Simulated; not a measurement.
A 6-atom cell of K₃BrCl₂ (P-3m1) from a materials database, relaxed with r2SCAN, was run in a PAW code under altered settings. All numbers are computed, without spin polarisation but where a row says otherwise.

```yaml
crystal:
  lattice:
    - [4.52310, 0.00000, 0.00000]
    - [-2.26155, 3.91712, 0.00000]
    - [0.00000, 0.00000, 11.08748]
  atoms:
    - { symbol: K, position: [0.00000, 0.00000, 0.50000] }
    - { symbol: K, position: [0.33333, 0.66667, 0.17770] }
    - { symbol: K, position: [0.66667, 0.33333, 0.82230] }
    - { symbol: Br, position: [0.00000, 0.00000, 0.00000] }
    - { symbol: Cl, position: [0.33333, 0.66667, 0.66100] }
    - { symbol: Cl, position: [0.66667, 0.33333, 0.33900] }
```

The base run's other keys:
```yaml
kpoints:
  mp_grid: { grid: [6, 6, 2] }
hamiltonian:
  xc: hse06
scf:
  occupations: { method: fixed }
  n_extra_bands: 5
```

It takes 13 iterations with 3787 plane waves at 420 eV and 14 k points, and leaves a mean stress of +0.42 GPa. The gap over this mesh is 5.791 eV. It ran on 4 threads of Arm Neoverse N1 (shared host).

Outcomes, with energy and stress as changes against the base:
```csv
setting,outcome,ΔF (meV/atom),Δ mean stress (GPa),gap on the mesh (eV),iterations,wall time
"PBE hybrid, exx coeff 0.05, omega 0.2078 1/Å",converged,–,+0.2,4.843,10,64 s
scf.occupations: gaussian 0.05,converged,0.0,0.0,5.791,13,72 s
```
A dash marks a value that wasn't obtained or can't be compared. Stress is positive in compression. The base took 75 s. 

- PBE hybrid, exx coeff 0.05, omega 0.2078 1/Å. That is 5 % exact exchange, screened with ω = 0.2078 1/Å, against HSE06's 25 % screened at 0.208 1/Å. The mean stress moves by +0.2 GPa and the gap on the mesh by -0.948 eV (to 4.843). Totals of different functionals aren't comparable.

Within 1 meV an atom, 0.1 GPa and 0.005 eV of the base stay: scf.occupations: gaussian 0.05.

Spin-orbit coupling is left out.

The program warns that its thresholds are loose for a hybrid's stress.

The meshes of the hybrids are coarse, so their gaps aren't converged to the digits shown.
